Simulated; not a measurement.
Trial structure of ZnGeO₃, not yet relaxed:

```
Zn Ge O
1.0
     0.00000    3.53879    3.71339
     2.78045    0.00000    3.71339
     2.78045    3.53879    0.00000
Zn Ge O
1 1 3
Direct
  0.75000 0.75000 0.75000
  0.50000 0.50000 0.50000
  0.14293 0.14293 0.85707
  0.85707 0.85707 0.14293
  0.25000 0.25000 0.25000
```

Computed with DFT PBE, scalar-relativistic, plane waves, PAW. Cutoff 420 eV; k points 4×4×4 on the computed 5-atom cell (Γ-centred); Gaussian smearing, width 0.10 eV; no spin polarisation.

Formation energies are uncorrected and refer to the elements' standard structures at the same level (O₂ as a molecule).

**Question.** How far from equilibrium is it?

**Answer.** The pressure is -14.5 GPa (the mean over three directions, positive in compression), the largest force is 1.23 eV/Å, and the energy is +0.71 eV/atom against the elements. The shortest distance is 2.12 Å.

**Question.** Is it a good guess?

**Answer.** A poor one: relaxing gains about 1.2 eV/atom (the start's value is from the coarse mesh, so the gain is rough) in 90 ionic steps and ends at −0.54 eV/atom on the finer mesh. The symmetry stays F222 (No. 22). The volume per atom shrinks by 14.2 %, from 14.6 to 12.5 Å³. The shortest distance goes from 2.12 Å (O–O) to 1.74 Å (Zn–O). Conventional cell: a = 3.484 Å, b = 4.379 Å, c = 16.444 Å. Zn is surrounded by 2 O at 1.74 Å and 2 O at 2.19 Å; around Ge lie 4 O at 2.10 Å and 4 O at 2.49 Å; O on a site of symmetry 2 has 2 Ge at 2.10 Å, 1 O at 2.36 Å and 2 Ge at 2.49 Å; 1 more site not described.

The last run used a 14×14×14 mesh for its 5-atom cell and Gaussian smearing of 0.10 eV. Weakly bound directions are ill-defined at this level, which has no dispersion term. The relaxation can't lower the symmetry of the start, and the grade says only how near the guess is to its own end. A structure relaxed within its symmetry needn't be a true minimum. Another cell of ZnGeO3 relaxed alike, in R-3 (a Materials Project cell), lies 0.98 eV/atom lower, so this cell isn't the stable form at this level.

Wall-clock times, where recorded: PBE single point (5 atoms), 4 s; PBE cell relaxation (4 runs, 5 to 10 atoms), 84 s to 22 min each. They ran on one thread of Arm Neoverse V2. Launch command: `dft run input.yaml --threads 1 --pin off --max-ram 2560MiB --backend cpu --events-out ev --progress --plain --runs-dir out`. Each time covers all that its run computed. The hosts were shared with other jobs. The program was a development build.
